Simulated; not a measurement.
BP (zinc blende), relaxed and computed with several functionals (plane waves, PAW).

```csv
functional,a (Å),gap (eV),B₀ by P(V) fit (GPa)
PBE,[?],[?],[?]
HSE06,4.524,1.95,174
r²SCAN,4.536,1.41,169
LDA,4.491,1.14,176
```

Question: Some entries are withheld; supply them.

Answer: 
- PBE, a (Å): 4.548
- PBE, gap (eV): 1.25
- PBE, B₀ by P(V) fit (GPa): 162

All cells were relaxed under the symmetry of their starts (and spin orders); stability against distortions was not tested throughout.

Potentials: the earlier of the program's two PAW sets. The files were generated under PBE; for other functionals the program regenerates the frozen cores, and for LDA and PBEsol the local potential too.

The program is a plane-wave DFT code.
